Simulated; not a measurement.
Theory: DFT PBE, scalar-relativistic, plane waves, PAW. All cells share a 420 eV cutoff and Γ-centred k meshes spaced at most about 0.3 Å⁻¹ (about 0.25 or finer for metals, 2π included). No spin polarisation.

These are static total energies at zero pressure.

**Question.** Order these relaxed structures of ZrC₂ by energy, lowest first, with the energy over the lowest of them.
1. Space group R-3m (No. 166), trigonal, a = 2.788 Å, c = 12.915 Å. Around Zr lie 8 C at 2.39–2.50 Å and 6 Zr at 2.79 Å; C has 3 C at 1.68 Å and 4 Zr at 2.39–2.50 Å.
2. Space group Cmmm (No. 65), orthorhombic, a = 2.715 Å, b = 6.973 Å, c = 3.104 Å. Zr has 12 C at 2.49–2.61 Å, 2 Zr at 2.72 Å and 2 Zr at 3.10 Å; C has 2 C at 1.53 Å and 6 Zr at 2.49–2.61 Å.
3. Space group P4/nmm (No. 129), tetragonal, a = 3.204 Å, c = 6.430 Å. Zr has 9 C at 2.29–2.46 Å and 4 Zr at 3.20 Å; C on a site of symmetry 4mm is surrounded by 5 Zr at 2.29–2.34 Å and 4 C at 2.74 Å; C on a site of symmetry -4m2 is surrounded by 4 C at 2.27 Å, 4 Zr at 2.46 Å and 4 C at 2.74 Å.

**Answer.** 2 (0 meV/atom), 1 (182 meV/atom), 3 (729 meV/atom). Counting C atoms around Zr (those within 1.25 times the shortest such distance or 1.15 times the sum of covalent radii): cell 2 has Zr 12; cell 1 has Zr 8; cell 3 has Zr 9. Cell 2 holds C–C chains (shortest 1.53 Å); cell 1 holds C–C nets (shortest 1.68 Å) (bonds between like non-metal atoms; other contacts aren't counted). Origin: cell 1 and cell 3, invented; cell 2, invented, then shaken at random and relaxed again. Even the lowest of the cells shown lies +0.18 eV/atom against the elements.

Cells relaxed within their symmetry can be saddle points. Some candidate types were left out of the draw beforehand, so a known form may be missing.
